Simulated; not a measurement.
Input file for the program:

Input:
```yaml
crystal:
  lattice:
    - [5.2331321891, 0.0, 0.0]
    - [0.0, 5.2331321891, 0.0]
    - [0.0, 0.0, 5.2331321891]
  atoms:
    - { symbol: N, position: [0.0602946277, 0.0602946277, 0.0602946277] }
    - { symbol: N, position: [0.9397053723, 0.9397053723, 0.9397053723] }
    - { symbol: N, position: [0.4397053723, 0.9397053723, 0.5602946277] }
    - { symbol: N, position: [0.5602946277, 0.0602946277, 0.4397053723] }
    - { symbol: N, position: [0.5602946277, 0.4397053723, 0.9397053723] }
    - { symbol: N, position: [0.4397053723, 0.5602946277, 0.0602946277] }
    - { symbol: N, position: [0.9397053723, 0.5602946277, 0.4397053723] }
    - { symbol: N, position: [0.0602946277, 0.4397053723, 0.5602946277] }
kpoints:
  mp_grid: { grid: [6, 6, 6] }
basis: { xc_grid: 2 }
hamiltonian:
  xc: lda
  pseudopotentials: { kind: paw }
scf:
  occupations: { method: gaussian, width: 0.01 }
relax:
  f_tol: 0.01
  max_steps: 60
  cell: { stress_tol: 0.015 }
output: { eigenvalues: true }
```

Output (shortened):

```
Pseudopotential: N, paw, valence charge 5
Functional definition: SPW92
Crystal: 8 atoms, lattice volume = 143.313 Å³
Basis set: ecut = 420 eV, 2801 PW (Γ), exchange–correlation on 72×72×72 points (8 copies of the dense FFT grid, shifted against one another)
Bands: 28, of which v1, the nominal top of the filled ones, is band 20 counted from 1 (19 counted from 0)
Symmetry: 24 space group operations
Space group: Pa-3 (ITA 205), of the structure as read, at distance tolerance 5.2e-5 Å
k-points: 24 of 216
SCF iter   1: F=—  HF=-2989.125681 eV  |F-HF|=—  |Δ(HF+E_count)|=         —  Δρ=7.14e-3  dr2=7.35e-2  ethr=1.77e-3  ⟨swp⟩=6.0  Hψ=3004  notcnv=0
preconditioner: auto → Resta (q_TF=auto, 2.206 Å⁻¹)
SCF iter   2: F=—  HF=-2989.100739 eV  |F-HF|=—  |Δ(HF+E_count)|=   2.49e-2  Δρ=3.24e-3  dr2=1.43e-2  ethr=1.84e-4  ⟨swp⟩=3.0  Hψ=1391  notcnv=0  defer=40
SCF iter   3: F=—  HF=-2989.096678 eV  |F-HF|=—  |Δ(HF+E_count)|=   4.06e-3  Δρ=6.88e-4  dr2=5.29e-4  ethr=3.57e-5  ⟨swp⟩=2.0  Hψ=1168  notcnv=0  defer=40
SCF iter   4: F=—  HF=-2989.096891 eV  |F-HF|=—  |Δ(HF+E_count)|=   2.13e-4  Δρ=9.48e-5  dr2=1.23e-5  ethr=1.32e-6  ⟨swp⟩=2.0  Hψ=1011  notcnv=0  defer=40
SCF iter   5: F=—  HF=-2989.096913 eV  |F-HF|=—  |Δ(HF+E_count)|=   2.25e-5  Δρ=1.72e-5  dr2=4.85e-7  ethr=3.08e-8  ⟨swp⟩=2.3  Hψ=1075  notcnv=0  defer=40
SCF iter   6: F=-2989.096914 eV  HF=-2989.096914 eV  |F-HF|=2.85e-8  |Δ(HF+E_count)|=   1.01e-6  Δρ=2.78e-6  dr2=1.44e-8  ethr=2.50e-10  ⟨swp⟩=7.2  Hψ=2772  notcnv=0
SCF 1 converged in 6 iterations: F = -2989.096914 eV  dr2 = 1.44e-8
relax step   1: F+E_penalty+E_count = -2989.09691444 eV  Δ(F+E_penalty+E_count) = +0.000e0 eV  max|allowed force component| = 1.147e-2 eV/Å  Δτ_max = 0.0000 Å  P = -0.005 GPa  Ω = 143.313 Å³  (6 SCF iters, dr2 threshold 1.00e-7 eV, accepted)
Crystal: 8 atoms, lattice volume = 142.794 Å³
iter 1 solved again at ethr=3.30e-7 eV; its pass at ethr=3.10e-3 eV (dr2=1.32e-4 eV) is discarded
SCF iter   1: F=—  HF=-2989.099098 eV  |F-HF|=—  |Δ(HF+E_count)|=         —  Δρ=3.58e-4  dr2=7.77e-5  ethr=3.30e-7  ⟨swp⟩=2.2  Hψ=3065  notcnv=0
preconditioner: auto → Resta (q_TF=auto, 2.207 Å⁻¹)
SCF iter   2: F=—  HF=-2989.099079 eV  |F-HF|=—  |Δ(HF+E_count)|=   1.95e-5  Δρ=1.81e-4  dr2=1.73e-5  ethr=1.94e-7  ⟨swp⟩=2.0  Hψ=1152  notcnv=0
SCF iter   3: F=—  HF=-2989.099076 eV  |F-HF|=—  |Δ(HF+E_count)|=   2.25e-6  Δρ=1.81e-5  dr2=3.06e-7  ethr=4.33e-8  ⟨swp⟩=2.0  Hψ=1152  notcnv=0
SCF iter   4: F=—  HF=-2989.099075 eV  |F-HF|=—  |Δ(HF+E_count)|=   1.41e-6  Δρ=2.99e-6  dr2=1.17e-8  ethr=7.64e-10  ⟨swp⟩=1.2  Hψ=722  notcnv=0
SCF iter   5: F=-2989.099075 eV  HF=-2989.099075 eV  |F-HF|=4.95e-10  |Δ(HF+E_count)|=   1.23e-8  Δρ=5.00e-7  dr2=3.19e-10  ethr=2.06e-11  ⟨swp⟩=4.0  Hψ=2112  notcnv=0
SCF 2 converged in 5 iterations: F = -2989.099075 eV  dr2 = 3.19e-10
relax step   2: F+E_penalty+E_count = -2989.09907491 eV  Δ(F+E_penalty+E_count) = -2.160e-3 eV  max|allowed force component| = 1.627e-3 eV/Å  Δτ_max = 0.0007 Å  P = -0.001 GPa  Ω = 142.794 Å³  energy of the carried Pulay correction = +2.102e-3 eV  (5 SCF …
Crystal: 8 atoms, lattice volume = 142.794 Å³
iter 1 solved again at ethr=6.34e-8 eV; its pass at ethr=3.10e-3 eV (dr2=2.54e-5 eV) is discarded
SCF iter   1: F=—  HF=-2989.097257 eV  |F-HF|=—  |Δ(HF+E_count)|=         —  Δρ=2.06e-5  dr2=9.19e-8  ethr=6.34e-8  ⟨swp⟩=3.0  Hψ=4956  notcnv=0
preconditioner: auto → Resta (q_TF=auto, 2.207 Å⁻¹)
SCF iter   2: F=—  HF=-2989.097256 eV  |F-HF|=—  |Δ(HF+E_count)|=   1.54e-6  Δρ=9.87e-6  dr2=1.68e-8  ethr=2.30e-10  ⟨swp⟩=2.0  Hψ=1142  notcnv=0
SCF iter   3: F=—  HF=-2989.097256 eV  |F-HF|=—  |Δ(HF+E_count)|=   1.04e-8  Δρ=1.42e-6  dr2=4.57e-10  ethr=4.19e-11  ⟨swp⟩=2.2  Hψ=1155  notcnv=0
SCF iter   4: F=-2989.097256 eV  HF=-2989.097256 eV  |F-HF|=7.28e-12  |Δ(HF+E_count)|=  2.79e-10  Δρ=5.72e-8  dr2=5.42e-12  ethr=1.00e-12  ⟨swp⟩=4.4  Hψ=3238  notcnv=0
SCF 3 converged in 4 iterations: F = -2989.097256 eV  dr2 = 5.42e-12
relax step   3: F+E_penalty+E_count = -2989.09725578 eV  Δ(F+E_penalty+E_count) = +1.819e-3 eV  max|allowed force component| = 1.798e-3 eV/Å  Δτ_max = 0.0000 Å  P = -0.022 GPa  Ω = 142.794 Å³  stress off target by 2.25e-2 GPa  SCF on the basis re-selected at …
basis re-selected at this cell: Δ(F+E_penalty+E_count) = +1.819e-3 eV, ΔP = -0.022 GPa vs the last step
Crystal: 8 atoms, lattice volume = 142.574 Å³
iter 1 solved again at ethr=7.80e-8 eV; its pass at ethr=3.10e-3 eV (dr2=3.12e-5 eV) is discarded
SCF iter   1: F=—  HF=-2989.098161 eV  |F-HF|=—  |Δ(HF+E_count)|=         —  Δρ=1.62e-4  dr2=1.96e-5  ethr=7.80e-8  ⟨swp⟩=2.5  Hψ=3083  notcnv=0
preconditioner: auto → Resta (q_TF=auto, 2.207 Å⁻¹)
SCF iter   2: F=—  HF=-2989.098155 eV  |F-HF|=—  |Δ(HF+E_count)|=   6.21e-6  Δρ=7.84e-5  dr2=3.79e-6  ethr=4.91e-8  ⟨swp⟩=2.0  Hψ=1152  notcnv=0
SCF iter   3: F=—  HF=-2989.098154 eV  |F-HF|=—  |Δ(HF+E_count)|=   1.56e-6  Δρ=1.09e-5  dr2=9.39e-8  ethr=9.48e-9  ⟨swp⟩=2.8  Hψ=1225  notcnv=0
SCF iter   4: F=—  HF=-2989.098154 eV  |F-HF|=—  |Δ(HF+E_count)|=   1.09e-8  Δρ=1.47e-6  dr2=2.59e-9  ethr=2.35e-10  ⟨swp⟩=1.4  Hψ=772  notcnv=0
SCF iter   5: F=-2989.098154 eV  HF=-2989.098154 eV  |F-HF|=1.74e-10  |Δ(HF+E_count)|=   2.83e-9  Δρ=2.66e-7  dr2=1.07e-10  ethr=3.16e-12  ⟨swp⟩=4.0  Hψ=2108  notcnv=0
SCF 4 converged in 5 iterations: F = -2989.098154 eV  dr2 = 1.07e-10
relax step   4: F+E_penalty+E_count = -2989.09815369 eV  Δ(F+E_penalty+E_count) = -8.979e-4 eV  max|allowed force component| = 3.230e-5 eV/Å  Δτ_max = 0.0003 Å  P = +0.000 GPa  Ω = 142.574 Å³  energy of the carried Pulay correction = +8.860e-4 eV  (5 SCF …
Crystal: 8 atoms, lattice volume = 142.574 Å³
iter 1 solved again at ethr=6.60e-8 eV; its pass at ethr=3.10e-3 eV (dr2=2.64e-5 eV) is discarded
SCF iter   1: F=—  HF=-2989.096778 eV  |F-HF|=—  |Δ(HF+E_count)|=         —  Δρ=1.57e-5  dr2=5.25e-8  ethr=6.60e-8  ⟨swp⟩=3.0  Hψ=4942  notcnv=0
preconditioner: auto → Resta (q_TF=auto, 2.207 Å⁻¹)
SCF iter   2: F=—  HF=-2989.096778 eV  |F-HF|=—  |Δ(HF+E_count)|=   3.38e-7  Δρ=7.51e-6  dr2=9.67e-9  ethr=1.31e-10  ⟨swp⟩=2.0  Hψ=1152  notcnv=0
SCF iter   3: F=—  HF=-2989.096778 eV  |F-HF|=—  |Δ(HF+E_count)|=   5.89e-9  Δρ=1.13e-6  dr2=2.58e-10  ethr=2.42e-11  ⟨swp⟩=2.0  Hψ=1153  notcnv=0
SCF iter   4: F=-2989.096778 eV  HF=-2989.096778 eV  |F-HF|=1.36e-12  |Δ(HF+E_count)|=  1.64e-10  Δρ=5.55e-8  dr2=3.55e-12  ethr=1.00e-12  ⟨swp⟩=4.8  Hψ=2964  notcnv=0
SCF 5 converged in 4 iterations: F = -2989.096778 eV  dr2 = 3.55e-12
relax step   5: F+E_penalty+E_count = -2989.09677761 eV  Δ(F+E_penalty+E_count) = +1.376e-3 eV  max|allowed force component| = 4.446e-5 eV/Å  Δτ_max = 0.0000 Å  P = -0.009 GPa  Ω = 142.574 Å³  stress off target by 9.49e-3 GPa  SCF on the basis re-selected at …
basis re-selected at this cell: Δ(F+E_penalty+E_count) = +1.376e-3 eV, ΔP = -0.010 GPa vs the last step
the relaxation is at rest under the 24 symmetry operations that the run kept from its start: a minimum is not shown …
SCF converged after 4 iterations
Stability not checked: this state was not tested for a lower state beside it, because too few of the mixer's solves of this state at the end of the SCF gave a …
Free energy (F): -2989.096778 eV
Harris-Foulkes:  -2989.096778 eV  (|F-HF|=1.36e-12)
Internal energy: -2989.096778 eV  (E = F + TS)
E sigma→0 (E₀):  -2989.096778 eV
Fermi energy:    -1.072366 eV
--- Per-component energies (eV) ---
  E_band       = -385.131419
  E_kinetic    = 1000.468116
  E_local      = -2703.584591  (includes V_loc(G=0)·N_el)
  E_nonlocal   = 396.506901
  E_hartree    = 829.394030
  E_xc         = -450.435268
  E_vxc        = -574.614425  (∫ρ·V_xc dr)
  E_paw        = -945.978122  (= ΣΔE_a)
  E_vpaw       = -162.696088  (= ΣTr[D̂ρ^β])
  E_aug_tail   = 0.000672  (compensation charges beyond the density's cutoff)
  E_ewald      = -1116.108868
  E_core_change = 0.640352  (= ΣΔE_core)
  E_smearing   =  0.000000  (= −TS)
  E_closure    =  0.000000  (closes the sum)
  Σ components = -2989.096778   (vs F -2989.096778, Δ=0.00e0)
  [band-id]    e_kinetic+e_local+e_nonlocal+2·e_hartree+e_vxc+e_vpaw+e_augmentation_tail = -385.131354   (vs E_band -385.131419, Δ=6.43e-5)
--- Forces (eV/Å), atoms counted from 1 ---
  atom   1  N     -0.00004446    -0.00004446    -0.00004446
  atom   2  N      0.00004446     0.00004446     0.00004446
  atom   3  N      0.00004446     0.00004446    -0.00004446
  atom   4  N     -0.00004446    -0.00004446     0.00004446
  atom   5  N     -0.00004446     0.00004446     0.00004446
  atom   6  N      0.00004446    -0.00004446    -0.00004446
  atom   7  N      0.00004446    -0.00004446     0.00004446
  atom   8  N     -0.00004446     0.00004446    -0.00004446
  max |Σ_I F_I| component: 1.23e-18 eV/Å
--- Stress (GPa, compression-positive) ---
       -0.009486       0.000000       0.000000
        0.000000      -0.009486       0.000000
        0.000000       0.000000      -0.009486
  P = ⅓ Tr σ = -0.0095 GPa (-0.095 kbar)
--- Band table (eV; the first three rows and the last of 24) ---
  k-point 0: bands = ["-22.7938", "-22.6607", "-22.6607", "-22.6607", "-8.0898", "-8.0898", "-8.0898", "-7.6627", "-6.5351", "-6.5351", "-6.5351", "-6.2850", "-6.2850", "-6.0044", "-5.9571", "-5.9571", "-5.9571", "-4.5709", "-4.5709", "-4.5709", "2.3625", …
  k-point 1: bands = ["-22.7850", "-22.6697", "-22.6606", "-22.6606", "-8.0765", "-8.0701", "-8.0583", "-7.6869", "-6.5847", "-6.5629", "-6.5370", "-6.3207", "-6.2731", "-6.2701", "-5.9912", "-5.9865", "-5.5885", "-4.5977", "-4.5553", "-4.5538", "2.4445", …
  k-point 2: bands = ["-22.7607", "-22.6941", "-22.6604", "-22.6604", "-8.0437", "-8.0312", "-7.9734", "-7.7576", "-6.6965", "-6.6924", "-6.5283", "-6.4038", "-6.2970", "-6.2309", "-6.0821", "-6.0626", "-5.2079", "-4.6977", "-4.5243", "-4.5216", "2.6395", …
  k-point 23: bands = ["-22.6926", "-22.6926", "-22.6926", "-22.6926", "-8.1339", "-8.1339", "-8.1339", "-8.1339", "-6.4482", "-6.4482", "-6.4482", "-6.4482", "-5.9746", "-5.9746", "-5.9746", "-5.9746", "-4.9120", "-4.9120", "-4.9120", "-4.9120", "3.3087", …
--- Relaxed structure (3 steps of the walk, 3 accepted, 2 SCFs on fresh bases) ---
  F+E_penalty+E_count = -2989.09677761 eV   max|allowed force component| = 4.446e-5 eV/Å   (the final SCF, on the basis selected at the relaxed cell)
  cell:  # Å, volume = 142.5744 Å³
    - [5.224127981245054, 0.0, 0.0]
    - [0.0, 5.224127981245054, 0.0]
    - [0.0, 0.0, 5.224127981245054]
  atoms:
    - { symbol: N, position: [0.06040530340614261, 0.06040530340614261, 0.06040530340614261] }
    - { symbol: N, position: [0.9395946965938575, 0.9395946965938575, 0.9395946965938575] }
    - { symbol: N, position: [0.4395946965938574, 0.9395946965938575, 0.5604053034061427] }
    - { symbol: N, position: [0.5604053034061427, 0.06040530340614261, 0.4395946965938574] }
    - { symbol: N, position: [0.5604053034061427, 0.4395946965938574, 0.9395946965938575] }
    - { symbol: N, position: [0.4395946965938574, 0.5604053034061427, 0.06040530340614261] }
    - { symbol: N, position: [0.9395946965938575, 0.5604053034061427, 0.4395946965938574] }
    - { symbol: N, position: [0.06040530340614261, 0.4395946965938574, 0.5604053034061427] }
```

Cost: very roughly 29 core-seconds on shared cores.

The LDA relaxation kept the symmetry of its start. The substance is a gas or liquid at ambient conditions; this is its low-temperature solid. A crystal of weakly bound molecules computed without a dispersion correction: the cell and the soft elastic constants depend strongly on that.

Potentials: the later of the program's two PAW sets.

The program is a plane-wave DFT code.
